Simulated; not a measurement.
TlBr:
```
CELL_PARAMETERS angstrom
      3.97983     0.00000     0.00000
      0.00000     3.97983     0.00000
      0.00000     0.00000     3.97983
ATOMIC_POSITIONS crystal
  Tl 0.00000 0.00000 0.00000
  Br 0.50000 0.50000 0.50000
```

Relaxed with PBE+D3(BJ).

Problem. Give charges and volumes of the independent atoms from Bader basins, plane-wave PAW PBE+D3(BJ).

Solution. 

```tsv
atom	Bader charge (e)	Bader volume (Å³)
Tl1	+0.65	29.6
Br2	-0.65	33.4
```

Space group Pm-3m (CsCl type). Symmetry was held in the PBE+D3(BJ) relaxation; phonons on a q-mesh show no instability. Spin–orbit coupling is left out wherever it is not named.

Potentials: the later of the program's two PAW sets.
